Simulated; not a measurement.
Here is the system:

Ba₂ZnN₂:
```cif
data_Ba2N2Zn
_chemical_formula_sum 'Ba2 Zn1 N2'
_space_group_name_H-M_alt 'P 1'
_space_group_IT_number 1
_cell_length_a 7.03074
_cell_length_b 7.03074
_cell_length_c 7.03074
_cell_angle_alpha 145.888
_cell_angle_beta 145.888
_cell_angle_gamma 49.013
loop_
_space_group_symop_operation_xyz
  'x, y, z'
loop_
_atom_site_label
_atom_site_type_symbol
_atom_site_fract_x
_atom_site_fract_y
_atom_site_fract_z
_atom_site_occupancy
Ba1 Ba 0.65547 0.65547 0.00000 1
Ba2 Ba 0.34453 0.34453 0.00000 1
Zn1 Zn 0.00000 0.00000 0.00000 1
N1 N 0.85807 0.85807 0.00000 1
N2 N 0.14193 0.14193 0.00000 1
```

This is the PBEsol-relaxed structure.

Problem. All from the unnamed program at the PBEsol level (PAW), unless another level is named. Give the electronic dielectric constant ε∞ (DFPT).

Solution. 6.03 (xx = yy), 10.8 (zz).

Problem. And the Born charges (a third of the trace)?

Solution. Ba +3.03, Zn +0.63, N -3.34 e.

Space group I4/mmm. The workflow started from a Materials Project entry (that database holds measured and hypothetical structures alike); the Crystallography Open Database files this formula in space group No. 139, but the cells were not matched. Its standing as an ambient phase is unchecked. Symmetry was held in the PBEsol relaxation; whether a distortion lowers the energy is not shown. Scalar-relativistic: spin–orbit coupling is off unless named, which matters more the heavier the elements.

Potentials: the later of the program's two PAW sets.
